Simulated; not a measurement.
**Question.** Each is relaxed and computed with LDA (plane waves, PAW). Which is the only one with a gap?
A) GaN, zinc blende
B) GaP, I-4m2 (Ga on 2c, P on 2a)
C) GaSb, Immm (Ga on 2a, Sb on 2c)
D) GaAs, P4/mmm (Ga on 1b, As on 1a)

**Answer.** A, GaN, zinc blende. GaN: gap 1.96 eV (direct); GaP: metal; GaAs: metal; GaSb: metal. Not the usual ambient phase: GaN, zinc blende (usually wurtzite); GaP, I-4m2 (Ga on 2c, P on 2a); GaAs, P4/mmm (Ga on 1b, As on 1a); GaSb, Immm (Ga on 2a, Sb on 2c). All cells were relaxed under the symmetry of their starts (and spin orders); stability against distortions was not tested throughout. Scalar-relativistic: spin–orbit coupling is off unless named, which matters more the heavier the elements.

Potentials: the later of the program's two PAW sets.
